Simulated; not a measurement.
# From formation energies to a reaction energy: Al4Cu

These are results of an electronic-structure code, DFT PBE, scalar-relativistic, plane waves, PAW, not measurements. Settings: cutoff 420 eV, Γ-centred meshes spaced at most about 0.3 Å⁻¹, and about 0.25 Å⁻¹ or finer for metals (2π included), Gaussian smearing. No spin polarisation.

The zero of energy is the elements' standard structures at the same level; no fitted shifts are applied.

Temperature and zero-point effects are left out.

A trial structure of Al4Cu (reached from: Al and Cu ordered on bcc sites; relaxed: space group I4/mmm (No. 139), a = 2.833 Å, c = 19.113 Å) has a formation energy of -0.068 eV/atom. At its composition the lowest mixture among the elements and 6 reference phases computed alike (others may be missing) consists of these:

```json
{"phase": "Al (solid)", "source": "element", "ΔE_f (eV/atom)": "0.000"}
{"phase": "Al2Cu (Fm-3m)", "source": "Materials Project", "ΔE_f (eV/atom)": "-0.185"}
```

Task: Write the balanced decomposition and find its energy per atom, per formula unit and per mole of formula units.

Result: Balancing Al and Cu gives Al4Cu → 2 Al + Al2Cu. The left side holds 5 atoms, and the products take 2/5 (Al) and 3/5 (Al2Cu) of them. The mixture therefore lies at 2/5 × (0.000) + 3/5 × (-0.185) = -0.111 eV/atom. The reaction energy is -0.111 − (-0.068) = -0.043 eV/atom. Times 5 atoms that is -0.215 eV per Al4Cu, and times 96.485 it is -21 kJ per mole of Al4Cu. Decomposition is downhill, so the trial structure is unstable against this mixture.
